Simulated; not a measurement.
Crystals of one structure type (rock salt), relaxed and computed with plane-wave PAW PBEsol.

```tsv
crystal	a (Å)	gap (eV)	B₀ by P(V) fit (GPa)	ΔH_f (eV/atom)
TiN	4.204	none	300	-1.92
GaN	?	?	?	?
YN	4.856	0.07	171	-1.84
LaN	5.251	none	129	-1.36
```

Some entries are withheld; supply them.


- GaN, a (Å): 4.219
- GaN, gap (eV): 0.54
- GaN, B₀ by P(V) fit (GPa): 232
- GaN, ΔH_f (eV/atom): -0.15

Built on a structure type that need not be the filed one of that space group: LaN, rock salt. Not the usual ambient phase: GaN, rock salt. Standing as an ambient phase not checked: LaN, rock salt. Unstable at this level: LaN, rock salt. All cells were relaxed under the symmetry of their starts (and spin orders); stability against distortions was not tested throughout. Rows with no word on spin ran without spin polarisation. Scalar-relativistic: spin–orbit coupling is off unless named, which matters more the heavier the elements.

Potentials: the later of the program's two PAW sets.

Formation energies count from the lowest solids of the elements computed at the same level, not from gases.
